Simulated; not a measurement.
YN:
```
YN
1.0
    0.00000     2.45300     2.45300
    2.45300     0.00000     2.45300
    2.45300     2.45300     0.00000
N Y
1 1
Direct
  0.00000   0.00000   0.00000
  0.50000   0.50000   0.50000
```

Tensor components refer to the Cartesian frame of this cell.

Q: Give the high-frequency dielectric tensor and the Born effective charge tensors of the independent atoms from DFPT, plane-wave PAW PBE.

A: 
ε∞:
```
12.7  0.00  0.00
0.00  12.7  0.00
0.00  0.00  12.7
```
Z* of atom 1 (N), rows: field, columns: displacement, in e:
```
-4.55   0.00   0.00
 0.00  -4.55   0.00
 0.00   0.00  -4.55
```
Z* of atom 2 (Y), rows: field, columns: displacement, in e:
```
4.55  0.00  0.00
0.00  4.55  0.00
0.00  0.00  4.55
```

Static charges for comparison (Bader): N1 -1.89, Y2 +1.89 e. Born charges measure polarisation by displacement and can exceed these by far.

Space group Fm-3m (rock salt). The PBE relaxation kept the symmetry of its start. No spin polarisation was allowed. Scalar-relativistic: spin–orbit coupling is off unless named, which matters more the heavier the elements.

Potentials: the later of the program's two PAW sets.
